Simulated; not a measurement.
The relaxed structure here is a generated cell of ZnAu: the first start was made by placing the elements on the sites of a structure type, and the end was not matched to a known phase here, so it may be hypothetical. Known forms of ZnAu include space group No. 221.

The end point of a relaxation of ZnAu. Level of theory: PBE (plane waves to 420 eV, PAW, scalar-relativistic).

```xyz
4
Lattice="1.4342 -5.3575 0.0000 1.4342 5.3575 0.0000 0.0000 0.0000 4.3875" Properties=species:S:1:pos:R:3 pbc="T T T"
Au     1.4342    -0.9783     3.2906
Au     1.4342     0.9783     1.0969
Zn     1.4342    -3.6630     3.2906
Zn     1.4342     3.6630     1.0969
```

**Question.** Determine the symmetry and give the standard cell with its independent sites.

**Answer.** Space group Cmcm (No. 63); a = 2.868 Å, b = 10.715 Å, c = 4.387 Å, α = β = γ = 90.00°

```csv
atom,site,symmetry,x,y,z
Au,4c,m2m,0.0000,0.5913,0.2500
Zn,4c,m2m,0.0000,0.1581,0.7500
```

**Question.** Give the shortest distances between elements (the closest pairs, up to four, under 3.6 Å).

**Answer.** Au–Zn 2.68 Å; Au–Au 2.87 Å; Zn–Zn 2.87 Å.

The volume per atom is 16.86 Å³ and the band gap is no gap (metallic). The density of states at the Fermi level is about 0.31 states/eV/atom (0.05 eV Fermi–Dirac broadening, 17×17×11 k-mesh).

No spin polarisation in the result.

The run could not lose the symmetry of its start: the end is stationary, and may be a saddle point rather than a minimum.
